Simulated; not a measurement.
The slice is one period of a {100} plane through atoms; its size isn't given.

Calculation: r2SCAN (plane waves to 500 eV, PAW, scalar-relativistic). These are valence fields of a PAW run, semicore shells included where kept as valence: close to a nucleus they are smooth pseudo fields.

```
|99997420000000247999|
|99986310000000136899|
|99864200000000024689|
|77643100122210013467|
|44321112344432111234|
|22100134677764310012|
|00000246899986420000|
|00001368999998631000|
|00002479999999742000|
|00002479997999742000|
|00002479999999742000|
|00001368999998631000|
|00000246899986420000|
|22100134677764310012|
|44321112344432111234|
|77643100122210013467|
|99864200000000024689|
|99986310000000136899|
|99997420000000247999|
|79997420000000247999|
```
Scale: ten equal steps from -1.44 (start of '0') to 0.33 (end of '9'), in the order '0123456789'. Values: log₁₀ of the valence density in e/Å³. The map has 20 points along u (one character each, u = 0 at the left) and 20 along v (v = 0 in the bottom row). The scale is logarithmic, as a density can span decades between atoms and voids.

```
|xxxx8899996611000011111100001166999988xx|
|xx88999999440000000000000000004499999988|
|9999999977220000000000000000002277999999|
|9999997722000000001111110000000022779999|
|6666442200000022446666664422000000224466|
|1111000000002277999999999977220000000011|
|0000000000227799999999999999772200000000|
|00000000004499999988xx889999994400000000|
|111100001166999988xxxxxx8899996611000011|
|2211000011669999xxxxxxxxxx99996611000011|
|111100001166999988xxxxxx8899996611000011|
|00000000004499999988xx889999994400000000|
|0000000000227799999999999999772200000000|
|1111000000002277999999999977220000000011|
|6666442200000022446666664422000000224466|
|9999997722000000001111110000000022779999|
|9999999977220000000000000000002277999999|
|xx88999999440000000000000000004499999988|
|xxxx8899996611000011111100001166999988xx|
|xxxxxx999966110000112211000011669999xxxx|
```
Scale: ten equal steps from 0.02 (start of '0') to 0.87 (end of '9'), in the order '0123456789'. Values: electron localisation function (ELF). The map has 20 points along u (two characters each, u = 0 at the left) and 20 along v (v = 0 in the bottom row). Points within 0.5 Å of a nucleus are blanked (x), as the pseudised field means little there.

**Question.** Which relaxed crystal do these maps come from?
A. Rb₂O (anti-fluorite)
B. hypothetical TaGe₂ (fluorite)
C. hypothetical WGe₂ (fluorite type, space group Fm-3m)

**Answer.** A, Rb₂O (anti-fluorite). Atoms on the slice: Rb at (0.50, 0.50); Rb at (0.00, 0.00)

All were relaxed with their symmetry unable to fall. Spin-orbit coupling is left out. TaGe2 is run without spin polarisation. TaGe2 was placed on the fluorite prototype; in this space group it isn't among the measured cells at hand, so it is a hypothetical phase, unless it forms under other conditions. The relaxation of Rb2O began in R-3m and ended in this group. WGe2 is run without spin polarisation. WGe2 was placed on the fluorite prototype; in this space group it isn't among the measured cells at hand, so it is a hypothetical phase, unless it forms under other conditions.
